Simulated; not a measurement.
## Pt: how the result moves with the method

Structure: Pt in a generated model structure, space group P-1, 2 atoms, 24.77 Å³ an atom.

```xyz
2
Lattice="-3.0182 0.0259 2.9754 -0.1146 2.8533 2.8867 -3.0074 2.9313 0.0366" Properties=species:S:1:pos:R:3 pbc="T T T"
Pt   -3.1160    1.7093    1.3945
Pt   -4.3358    3.3498    3.0886
```

Method: PBE, scalar-relativistic, point nuclei, basis target 0.25 meV an atom; all-electron LAPW (development build of 0.2). Sampling: 2×2×2 (shift 0.5, 0.5, 0.5) k-points, Fermi–Dirac smearing of 0.15 eV. No spin polarisation. The k mesh is very coarse, so the numbers hold for this mesh alone. Atoms are numbered as listed.

Question: What forces and stress does this run give?

Answer: 
| atom | Fx (eV/Å) | Fy (eV/Å) | Fz (eV/Å) |
| --- | --- | --- | --- |
| Pt1 | 8.577 | 8.836 | 8.697 |
| Pt2 | -8.577 | -8.836 | -8.697 |

Pressure 25.99 GPa; stress xx yy zz yz xz xy (GPa, compression positive): 24.80 27.21 25.95 35.61 37.26 38.35.

Question: The same cell and mesh with Dirac core shells (Pt 2p 3d 3p): how does the result move from the first run?

Answer: The pressure goes from 25.99 to 26.08 GPa (+0.092), and the forces change by 0.020 eV/Å (r.m.s. over the atoms).

Of two timed runs behind this (PBE single point; inputs of 2 atoms), the shorter took 11 s of wall time and the longer 13 s, on one thread (processor not recorded). Launch command: `dft run in.yaml --backend cpu --pin off --plain --threads 1 --events-out e.ndjson --runs-dir o`. The hosts were shared, so the times are rough.
